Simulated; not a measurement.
AlB2 in space group P6/mmm (No. 191; Al on 1a, B on 2d), the unnamed program at the LDA level (PAW), all energies at zero smearing, with the estimated change up to a 700 eV cutoff added, with one set of potentials and settings (totals compare only within such a set). Cell of 3 atoms (1 Al, 2 B): -812.652 eV.

| element | reference phase | E (eV/atom) |
|---|---|---|
| Al | Fm-3m, 1 atoms in the cell | -512.8755 |
| B | R-3m, 12 atoms in the cell | -149.7758 |

Formation energy per atom, worked out: (-812.652 − 1×(-512.8755) − 2×(-149.7758))/3 = -0.075 eV/atom (-7 kJ per mol of atoms), at 0 K, without zero-point energy or fitted corrections.

The cell was relaxed with LDA under the symmetry of its start; of distortions, only those at the zone centre were tested. The references are the lowest solids computed at this level, not always the standard phases.

Potentials: the later of the program's two PAW sets.
